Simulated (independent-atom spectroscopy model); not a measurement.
## Angle-resolved photoemission from 12 nm InSb on MgO

Model calculation of the angle-resolved photoelectron peak ratio of a uniform film on a substrate, with effective attenuation lengths from TPP-2M inelastic mean free paths (nominal band gaps) corrected for elastic scattering by the single-scattering albedo, Dirac-Hartree-Slater cross sections, magic-angle geometry in the dipole approximation. Angles are from the surface normal. Film InSb (5.76 g/cm³) on MgO (3.58 g/cm³), photon energy 9251.7 eV, peaks Sb 2p3/2 (film) and Mg 1s (substrate).

Attenuation lengths: 8.29 nm for the film peak in the film, 12.3 nm for the substrate peak in the film and 12.8 nm in the substrate.

The ratio is R = R∞·[1 − exp(−d/(L_f cos θ))]/exp(−d/(L_s cos θ)), with L_f and L_s the first two lengths and R∞ = 2.375 the ratio of the bulk signals, which holds the third.

```
emission angle (°)  film/substrate ratio
                 0                  4.81
                10                  4.92
                20                  5.26
                30                  5.94
                40                  7.19
                45                  8.20
                50                  9.67
                55                  11.9
```
